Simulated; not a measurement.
A starting guess for BAs:

```xyz
4
Lattice="3.1558 0.0000 0.0000 0.0000 3.1558 0.0000 0.0000 0.0000 5.5567" Properties=species:S:1:pos:R:3 pbc="T T T"
B      0.0000     1.5779     0.0000
B      1.5779     0.0000     2.7783
As     0.0000     0.0000     1.3892
As     0.0000     0.0000     4.1675
```

**Question.** What pressure does PBE in a plane-wave PAW code find here?

**Answer.** 7.2 GPa.

**Question.** Cell and atoms are relaxed under the start's symmetry. What changes?

**Answer.** The volume grows by 4.5 % and the energy changes by -26 meV/atom; space group P4_2/mmc. Structure at the end of this first relaxation, on a coarse k-mesh:
```xyz
4
Lattice="3.1612 0.0000 0.0000 0.0000 3.1612 0.0000 0.0000 0.0000 5.7876" Properties=species:S:1:pos:R:3 pbc="T T T"
B      0.0000     1.5806     0.0000
B      1.5806     0.0000     2.8938
As     0.0000     0.0000     1.4469
As     0.0000     0.0000     4.3407
```

A made-up cell: these elements were put on the sites of a structure type; neither database checked (COD, Materials Project) lists it. It is not the phase usual at ambient conditions (space group No. 216). The cell was relaxed with PBE under the symmetry of its start; whether a distortion lowers the energy is not shown.

Potentials: the later of the program's two PAW sets.
